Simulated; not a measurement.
Input:

Input:
```yaml
crystal:
  lattice:
    - [0.0, 2.6080641925, 2.6080641925]
    - [2.6080641925, 0.0, 2.6080641925]
    - [2.6080641925, 2.6080641925, 0.0]
  atoms:
    - { symbol: Pt, position: [0.0, 0.0, 0.0] }
    - { symbol: Mo, position: [0.5, 0.5, 0.5] }
kpoints:
  mp_grid: { grid: [14, 14, 14] }
hamiltonian:
  xc: r2scan
  pseudopotentials: { paw: { folder: ./paw }, kind: paw }
scf:
  occupations: { method: gaussian, width: 0.1 }
relax:
  f_tol: 0.002
  max_steps: 60
  cell: { stress_tol: 0.015 }
output: { eigenvalues: true }
```

Output (shortened):

```
Pseudopotential: Pt, paw, valence charge 18
Pseudopotential: Mo, paw, valence charge 14
Functional definition: r2SCAN
Crystal: 2 atoms, lattice volume = 35.480 Å³
Basis set: ecut = 500 eV, 893 PW (Γ), exchange–correlation on 108×108×108 points (64 copies of the dense FFT grid, shifted against one another)
Bands: 20, of which v1, the nominal top of the filled ones, is band 16 counted from 1 (15 counted from 0)
Symmetry: 48 space group operations
Space group: Fm-3m (ITA 225), of the structure as read, at distance tolerance 3.3e-5 Å
k-points: 104 of 2744
SCF iter   1: F=—  HF=-17504.984267 eV  |F-HF|=—  |Δ(HF+E_count)|=         —  Δρ=8.31e-2  dr2=2.75e0  dr2_τ=9.28e-2  ethr=3.10e-3  ⟨swp⟩=4.4  Hψ=8174  notcnv=0
preconditioner: auto → Kerker (q_TF=auto, 2.682 Å⁻¹)
SCF iter   2: F=—  HF=-17504.425625 eV  |F-HF|=—  |Δ(HF+E_count)|=   5.59e-1  Δρ=4.20e-2  dr2=5.91e-1  dr2_τ=5.58e-2  ethr=3.10e-3  ⟨swp⟩=2.9  Hψ=4463  notcnv=0  defer=21
SCF iter   3: F=—  HF=-17504.413974 eV  |F-HF|=—  |Δ(HF+E_count)|=   1.17e-2  Δρ=1.18e-2  dr2=4.45e-2  dr2_τ=7.98e-3  ethr=1.85e-3  ⟨swp⟩=2.4  Hψ=3541  notcnv=0  defer=21
SCF iter   4: F=—  HF=-17504.423880 eV  |F-HF|=—  |Δ(HF+E_count)|=   9.91e-3  Δρ=4.95e-3  dr2=9.52e-3  dr2_τ=2.36e-3  ethr=1.39e-4  ⟨swp⟩=2.3  Hψ=3337  notcnv=0  defer=21
SCF iter   5: F=—  HF=-17504.425377 eV  |F-HF|=—  |Δ(HF+E_count)|=   1.50e-3  Δρ=1.32e-3  dr2=6.20e-4  dr2_τ=7.68e-5  ethr=2.98e-5  ⟨swp⟩=2.2  Hψ=3329  notcnv=0  defer=20
SCF iter   6: F=—  HF=-17504.425856 eV  |F-HF|=—  |Δ(HF+E_count)|=   4.78e-4  Δρ=3.80e-4  dr2=6.07e-5  dr2_τ=3.75e-6  ethr=1.94e-6  ⟨swp⟩=2.1  Hψ=3151  notcnv=0  defer=18
SCF iter   7: F=—  HF=-17504.425904 eV  |F-HF|=—  |Δ(HF+E_count)|=   4.86e-5  Δρ=1.28e-4  dr2=6.71e-6  dr2_τ=2.00e-7  ethr=1.90e-7  ⟨swp⟩=2.0  Hψ=3105  notcnv=0  defer=18
SCF iter   8: F=—  HF=-17504.425911 eV  |F-HF|=—  |Δ(HF+E_count)|=   6.88e-6  Δρ=2.34e-5  dr2=2.15e-7  dr2_τ=3.78e-9  ethr=2.10e-8  ⟨swp⟩=2.0  Hψ=2876  notcnv=0  defer=18
SCF iter   9: F=-17504.425911 eV  HF=-17504.425911 eV  |F-HF|=5.11e-9  |Δ(HF+E_count)|=   2.92e-7  Δρ=5.87e-6  dr2=1.71e-8  dr2_τ=1.67e-9  ethr=3.13e-10  ⟨swp⟩=6.3  Hψ=8494  notcnv=0
SCF 1 converged in 9 iterations: F = -17504.425911 eV  dr2 = 1.71e-8
relax step   1: F+E_penalty+E_count = -17504.42591139 eV  Δ(F+E_penalty+E_count) = +0.000e0 eV  max|allowed force component| = 0.0 eV/Å  Δτ_max = 0.0000 Å  P = +0.033 GPa  Ω = 35.480 Å³  (9 SCF iters, dr2 threshold 1.00e-7 eV, accepted)
Crystal: 2 atoms, lattice volume = 35.493 Å³
iter 1 solved again at ethr=1.58e-9 eV; its pass at ethr=3.10e-3 eV (dr2=5.04e-7 eV) is discarded
SCF iter   1: F=—  HF=-17504.425899 eV  |F-HF|=—  |Δ(HF+E_count)|=         —  Δρ=4.07e-5  dr2=7.88e-7  dr2_τ=6.49e-6  ethr=1.58e-9  ⟨swp⟩=2.0  Hψ=10583  notcnv=0
preconditioner: auto → Kerker (q_TF=auto, 2.682 Å⁻¹)
SCF iter   2: F=—  HF=-17504.425906 eV  |F-HF|=—  |Δ(HF+E_count)|=   7.80e-6  Δρ=2.02e-5  dr2=1.16e-7  dr2_τ=8.73e-8  ethr=1.58e-9  ⟨swp⟩=2.0  Hψ=3623  notcnv=0
SCF iter   3: F=—  HF=-17504.425906 eV  |F-HF|=—  |Δ(HF+E_count)|=   7.31e-9  Δρ=1.09e-5  dr2=1.67e-8  dr2_τ=2.95e-9  ethr=3.63e-10  ⟨swp⟩=1.7  Hψ=2237  notcnv=0
SCF iter   4: F=—  HF=-17504.425906 eV  |F-HF|=—  |Δ(HF+E_count)|=   1.79e-8  Δρ=3.74e-6  dr2=5.57e-9  dr2_τ=1.02e-9  ethr=8.57e-12  ⟨swp⟩=5.0  Hψ=8006  notcnv=0
SCF iter   5: F=-17504.425906 eV  HF=-17504.425906 eV  |F-HF|=4.22e-10  |Δ(HF+E_count)|=  9.60e-10  Δρ=2.10e-6  dr2=1.59e-9  dr2_τ=7.93e-11  ethr=8.57e-12  ⟨swp⟩=4.0  Hψ=6479  notcnv=0
SCF 2 converged in 5 iterations: F = -17504.425906 eV  dr2 = 1.59e-9
relax step   2: F+E_penalty+E_count = -17504.42590634 eV  Δ(F+E_penalty+E_count) = +5.051e-6 eV  max|allowed force component| = 0.0 eV/Å  Δτ_max = 0.0000 Å  P = -0.047 GPa  Ω = 35.493 Å³  energy of the carried Pulay correction = -4.527e-6 eV  (5 SCF iters, …
Crystal: 2 atoms, lattice volume = 35.486 Å³
iter 1 solved again at ethr=6.88e-10 eV; its pass at ethr=3.10e-3 eV (dr2=2.20e-7 eV) is discarded
SCF iter   1: F=—  HF=-17504.425907 eV  |F-HF|=—  |Δ(HF+E_count)|=         —  Δρ=2.50e-5  dr2=3.25e-7  dr2_τ=2.21e-6  ethr=6.88e-10  ⟨swp⟩=2.0  Hψ=10581  notcnv=0
preconditioner: auto → Kerker (q_TF=auto, 2.682 Å⁻¹)
SCF iter   2: F=—  HF=-17504.425910 eV  |F-HF|=—  |Δ(HF+E_count)|=   2.65e-6  Δρ=1.19e-5  dr2=4.20e-8  dr2_τ=3.49e-8  ethr=6.88e-10  ⟨swp⟩=2.0  Hψ=3595  notcnv=0
SCF iter   3: F=—  HF=-17504.425910 eV  |F-HF|=—  |Δ(HF+E_count)|=   1.27e-9  Δρ=6.08e-6  dr2=5.37e-9  dr2_τ=9.95e-10  ethr=1.31e-10  ⟨swp⟩=1.8  Hψ=2262  notcnv=0
SCF iter   4: F=—  HF=-17504.425910 eV  |F-HF|=—  |Δ(HF+E_count)|=   3.02e-9  Δρ=2.07e-6  dr2=1.77e-9  dr2_τ=3.34e-10  ethr=1.68e-11  ⟨swp⟩=2.0  Hψ=3525  notcnv=0
SCF iter   5: F=—  HF=-17504.425910 eV  |F-HF|=—  |Δ(HF+E_count)|=  4.15e-10  Δρ=1.04e-6  dr2=4.53e-10  dr2_τ=2.19e-11  ethr=5.52e-12  ⟨swp⟩=2.5  Hψ=3142  notcnv=0
SCF iter   6: F=—  HF=-17504.425910 eV  |F-HF|=—  |Δ(HF+E_count)|=  6.55e-11  Δρ=1.85e-7  dr2=6.38e-12  dr2_τ=8.96e-13  ethr=1.41e-12  ⟨swp⟩=2.0  Hψ=3218  notcnv=0
SCF iter   7: F=-17504.425910 eV  HF=-17504.425910 eV  |F-HF|=7.28e-12  |Δ(HF+E_count)|=    0.00e0  Δρ=7.42e-8  dr2=1.54e-12  dr2_τ=1.58e-13  ethr=1.00e-12  ⟨swp⟩=5.0  Hψ=8203  notcnv=0
SCF 3 converged in 7 iterations: F = -17504.425910 eV  dr2 = 1.54e-12
relax step   3: F+E_penalty+E_count = -17504.42591010 eV  Δ(F+E_penalty+E_count) = +1.284e-6 eV  max|allowed force component| = 0.0 eV/Å  Δτ_max = 0.0000 Å  P = +0.000 GPa  Ω = 35.486 Å³  energy of the carried Pulay correction = -1.882e-6 eV  (7 SCF iters, accepted)
Crystal: 2 atoms, lattice volume = 35.486 Å³
iter 1 solved again at ethr=4.24e-8 eV; its pass at ethr=3.10e-3 eV (dr2=1.36e-5 eV) is discarded
SCF iter   1: F=—  HF=-17504.425908 eV  |F-HF|=—  |Δ(HF+E_count)|=         —  Δρ=5.46e-7  dr2=7.57e-11  dr2_τ=7.30e-12  ethr=4.24e-8  ⟨swp⟩=3.4  Hψ=14663  notcnv=0
preconditioner: auto → Kerker (q_TF=auto, 2.682 Å⁻¹)
SCF iter   2: F=—  HF=-17504.425911 eV  |F-HF|=—  |Δ(HF+E_count)|=   2.74e-6  Δρ=2.94e-7  dr2=3.28e-11  dr2_τ=1.55e-11  ethr=1.00e-12  ⟨swp⟩=3.6  Hψ=5304  notcnv=0
SCF iter   3: F=—  HF=-17504.425911 eV  |F-HF|=—  |Δ(HF+E_count)|=  1.46e-11  Δρ=1.76e-7  dr2=6.42e-12  dr2_τ=1.45e-12  ethr=1.00e-12  ⟨swp⟩=1.0  Hψ=2080  notcnv=0
SCF iter   4: F=—  HF=-17504.425911 eV  |F-HF|=—  |Δ(HF+E_count)|=    0.00e0  Δρ=1.28e-7  dr2=3.33e-12  dr2_τ=5.02e-13  ethr=1.00e-12  ⟨swp⟩=1.0  Hψ=2080  notcnv=0
SCF iter   5: F=-17504.425911 eV  HF=-17504.425911 eV  |F-HF|=0.00e0  |Δ(HF+E_count)|=  1.46e-11  Δρ=2.92e-8  dr2=2.43e-13  dr2_τ=2.34e-14  ethr=1.00e-12  ⟨swp⟩=5.0  Hψ=7714  notcnv=0
SCF 4 converged in 5 iterations: F = -17504.425911 eV  dr2 = 2.43e-13
relax step   4: F+E_penalty+E_count = -17504.42591052 eV  Δ(F+E_penalty+E_count) = -4.199e-7 eV  max|allowed force component| = 0.0 eV/Å  Δτ_max = 0.0000 Å  P = +0.000 GPa  Ω = 35.486 Å³  stress off target by 3.13e-4 GPa  SCF on the basis re-selected at this …
basis re-selected at this cell: Δ(F+E_penalty+E_count) = -4.199e-7 eV, ΔP = +0.000 GPa vs the last step
the relaxation is at rest under the 48 symmetry operations that the run kept from its start: a minimum is not shown …
SCF converged after 5 iterations
Stability not checked: this state was not tested for a lower state beside it, because too few of the mixer's solves of this state at the end of the SCF gave a …
Free energy (F): -17504.425911 eV
Harris-Foulkes:  -17504.425911 eV  (|F-HF|=0.00e0)
Internal energy: -17504.409875 eV  (E = F + TS)
E sigma→0 (E₀):  -17504.417893 eV
Entropy (-TS):   -0.016036 eV (-8.018 meV/atom)
Fermi energy:    18.985811 eV
--- Per-component energies (eV) ---
  E_band       = -334.723479
  E_kinetic    = 1016.548757
  E_local      = -2691.343173  (includes V_loc(G=0)·N_el)
  E_nonlocal   = 354.581503
  E_hartree    = 994.083779
  E_xc         = -389.938418
  E_vxc        = -543.886813  (∫ρ·V_xc dr)
  E_paw        = -12739.192370  (= ΣΔE_a)
  E_vpaw       = -495.115384  (= ΣTr[D̂ρ^β])
  E_aug_tail   = 0.000727  (compensation charges beyond the density's cutoff)
  E_vtau       = 36.323340  (kinetic-family band-sum trace: ∫τ·v_τ [+ j·A + Jᵃ·Aᵃ] dr)
  E_ewald      = -4048.697860
  E_core_change = -0.452818  (= ΣΔE_core)
  E_smearing   = -0.016036  (= −TS)
  E_closure    = 0.000000  (closes the sum)
  Σ components = -17504.425911   (vs F -17504.425911, Δ=0.00e0)
  [band-id]    e_kinetic+e_local+e_nonlocal+2·e_hartree+e_vxc+e_vpaw+e_augmentation_tail+e_vtau = -334.723486   (vs E_band -334.723479, Δ=-7.37e-6)
--- Forces (eV/Å), atoms counted from 1 ---
  atom   1  Pt     0.00000000     0.00000000     0.00000000
  atom   2  Mo     0.00000000     0.00000000     0.00000000
  max |Σ_I F_I| component: 0.0 eV/Å
--- Stress (GPa, compression-positive) ---
        0.000313       0.000000       0.000000
        0.000000       0.000313       0.000000
        0.000000       0.000000       0.000313
  P = ⅓ Tr σ = 0.0003 GPa (0.003 kbar)
--- Band table (eV; the first three rows and the last of 104) ---
  k-point 0: bands = ["-82.2570", "-44.6808", "-35.8019", "-35.8019", "-35.8019", "-17.9512", "-17.9512", "-17.9512", "10.3682", "12.7167", "12.7167", "13.4555", "13.4555", "13.4555", "20.5325", "20.5325", "20.5325", "22.5701", "22.5701", "27.8723"]
  k-point 1: bands = ["-82.2570", "-44.6807", "-35.8020", "-35.8020", "-35.8020", "-17.9569", "-17.9532", "-17.9532", "10.4878", "12.7844", "12.7844", "13.4652", "13.5189", "13.5189", "20.4192", "20.4628", "20.4628", "22.2917", "22.2917", "28.0415"]
  k-point 2: bands = ["-82.2569", "-44.6806", "-35.8024", "-35.8022", "-35.8022", "-17.9728", "-17.9587", "-17.9587", "10.8398", "12.9848", "12.9848", "13.5003", "13.7054", "13.7054", "20.0936", "20.2473", "20.2473", "21.5922", "21.5922", "27.4617"]
  k-point 103: bands = ["-82.2564", "-44.6742", "-35.8174", "-35.8149", "-35.8034", "-18.0094", "-18.0068", "-17.9973", "13.3852", "13.5697", "13.7727", "14.1449", "15.1403", "16.0603", "17.9160", "18.8753", "19.4370", "19.5501", "21.5248", "22.3058"]
--- Relaxed structure (3 steps of the walk, 2 accepted, 1 SCFs on fresh bases) ---
  F+E_penalty+E_count = -17504.42591052 eV   max|allowed force component| = 0.0 eV/Å   (the final SCF, on the basis selected at the relaxed cell)
  cell:  # Å, volume = 35.4856 Å³
    - [0.0, 2.6081998534181396, 2.6081998534181396]
    - [2.6081998534181396, 0.0, 2.6081998534181396]
    - [2.6081998534181396, 2.6081998534181396, 0.0]
  atoms:
    - { symbol: Pt, position: [2.4267450362989167e-48, -3.1263472089256313e-48, -1.0275406910454875e-48] }
    - { symbol: Mo, position: [0.5, 0.5, 0.5] }
```

Cost: about 26 core-seconds (a rough figure) on shared cores.

The start of the workflow was typed in or built on a structure type; neither database checked (COD, Materials Project) lists it. It is a hypothetical rocksalt cell of PtMo, not the alloy's known ambient structure. The r²SCAN relaxation kept the symmetry of its start; whether a distortion lowers the energy is not shown. The run is not spin-polarised. Its formation energy is positive at this level, so the cell is unstable against the elements and at best metastable. Spin–orbit coupling is left out wherever it is not named.

Potentials: the earlier of the program's two PAW sets. The files were generated under PBE; for other functionals the program regenerates the frozen cores, and for LDA and PBEsol the local potential too.

The program is a plane-wave DFT code.
